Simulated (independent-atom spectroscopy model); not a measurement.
Simulated: specular X-ray reflectivity by Parratt recursion with Névot-Croce roughness and Henke factors; no beam divergence or background; θ is the grazing angle of incidence, not 2θ. Photon energy 10000 eV (λ = 1.2398 Å).

Task: A film of CuO lies on SiC (density 3.21 g/cm³, roughness 0.47 nm). What thickness, density and surface roughness give this curve?

(θ (°), log₁₀ R): (0.100, -0.03), (0.150, -0.05), (0.200, -0.10), (0.250, -0.29), (0.300, -0.64), (0.350, -1.30), (0.400, -2.05), (0.450, -1.93), (0.500, -1.92), (0.550, -2.16), (0.600, -2.62), (0.650, -3.02), (0.700, -2.86), (0.750, -2.76), (0.800, -2.86), (0.850, -3.15), (0.900, -3.55), (0.950, -3.59), (1.000, -3.41), (1.050, -3.38), (1.100, -3.53), (1.150, -3.83), (1.200, -4.07), (1.250, -3.99), (1.300, -3.87), (1.350, -3.89), (1.400, -4.05), (1.450, -4.31), (1.500, -4.42), (1.550, -4.33), (1.600, -4.26), (1.650, -4.31), (1.700, -4.48), (1.750, -4.67), (1.800, -4.71), (1.850, -4.64), (1.900, -4.62), (1.950, -4.69), (2.000, -4.83), (2.050, -4.95), (2.100, -4.97), (2.150, -4.93), (2.200, -4.93), (2.250, -5.01), (2.300, -5.12), (2.350, -5.20), (2.400, -5.21), (2.450, -5.20), (2.500, -5.23), (2.550, -5.30)

Result: The curve was made with thickness 12.2 nm, density 5.81 g/cm³ and roughness 0.15 nm. In a fit the fringe spacing fixes the thickness, the fringe contrast, and the critical angle where the film's is the higher one, the density, and the decay at high angle the roughness. Three successive clear minima on this grid, from 1.5° to 2.1°, give λ/(2Δsin θ) ≈ 12 nm without a refraction correction.
